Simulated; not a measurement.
SiGeC2 (P-4m2), relaxed with PBE (plane waves, PAW): a = b = 3.1779 Å, c = 4.4870 Å, α = β = γ = 90.00°.

- gap (eV): 1.50
- ΔH_f (eV/atom): 0.13
- B₀ by P(V) fit (GPa): 192

The same phase is relaxed and computed with r²SCAN in the same code. What are the cell and these values now?

a = 3.1562 Å, b = 3.1562 Å, c = 4.4562 Å, α = 90.00°, β = 90.00°, γ = 90.00°.

gap (eV): 1.80
ΔH_f (eV/atom): 0.04
B₀ by P(V) fit (GPa): 209

Typed or built starts, not in the databases checked: SiGeC2, P-4m2 (Si on 1a, C on 2g, Ge on 1c). All cells were relaxed under the symmetry of their starts (and spin orders); stability against distortions was not tested throughout. Scalar-relativistic: spin–orbit coupling is off unless named, which matters more the heavier the elements.

Potentials: the earlier of the program's two PAW sets. The files were generated under PBE; for other functionals the program regenerates the frozen cores, and for LDA and PBEsol the local potential too.

The program is a plane-wave DFT code.

Formation energies count from the lowest solids of the elements computed at the same level, not from gases.
